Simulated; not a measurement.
A starting guess for PbSe:

```xyz
2
Lattice="0.0000 3.0191 3.0191 3.0191 0.0000 3.0191 3.0191 3.0191 0.0000" Properties=species:S:1:pos:R:3 pbc="T T T"
Se     0.0000     0.0000     0.0000
Pb     3.0191     3.0191     3.0191
```

Task: What pressure does plane-wave PAW r²SCAN find here?

Result: 4.1 GPa.

Task: Cell and atoms are relaxed under the start's symmetry. What changes?

Result: The volume grows by 7.0 % and the energy changes by -23 meV/atom; space group Fm-3m. Structure at the end of this first relaxation, on a coarse k-mesh:
```xyz
2
Lattice="0.0000 3.0881 3.0881 3.0881 0.0000 3.0881 3.0881 3.0881 0.0000" Properties=species:S:1:pos:R:3 pbc="T T T"
Se     0.0000     0.0000     0.0000
Pb     3.0881     3.0881     3.0881
```

Symmetry was held in the r²SCAN relaxation. Scalar-relativistic: spin–orbit coupling is off unless named, which matters more the heavier the elements.

Potentials: the later of the program's two PAW sets.
